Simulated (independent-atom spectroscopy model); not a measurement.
X-ray reflectivity of Ga₂O₃ / LiF / SiO₂

Calculated: specular X-ray reflectivity by Parratt recursion with Névot-Croce roughness and Henke factors; no beam divergence or background; θ is the grazing angle of incidence, not 2θ. Photon energy 6930.3 eV; layers from the top.

| layer | density (g/cm³) | thickness (nm) | roughness of its top (nm) |
| --- | --- | --- | --- |
| Ga₂O₃ | 5.78 | 2.24 | 0.75 |
| LiF | 2.25 | 20.4 | 0.58 |
| SiO₂ | 2.2 | substrate | 0.14 |

```
θ (°)  log₁₀ R
  0.1    -0.01
 0.15    -0.01
  0.2    -0.02
 0.25    -0.12
  0.3    -0.79
 0.35    -1.06
  0.4    -1.32
 0.45    -1.45
  0.5    -1.57
 0.55    -1.72
  0.6    -1.87
 0.65    -1.97
  0.7    -2.05
 0.75    -2.17
  0.8    -2.30
 0.85    -2.41
  0.9    -2.49
 0.95    -2.58
    1    -2.71
 1.05    -2.83
  1.1    -2.92
 1.15    -3.01
  1.2    -3.13
 1.25    -3.27
  1.3    -3.39
 1.35    -3.48
  1.4    -3.59
 1.45    -3.73
  1.5    -3.90
 1.55    -4.02
  1.6    -4.12
 1.65    -4.25
  1.7    -4.44
 1.75    -4.65
  1.8    -4.77
 1.85    -4.88
  1.9    -5.06
 1.95    -5.35
    2    -5.64
 2.05    -5.76
```

The reflectivity stays below one half from 0.3° on. Away from its ends the grid shows no minima deeper than 0.02 in log₁₀ R, and log₁₀ R is -5.8 at 2.05°.
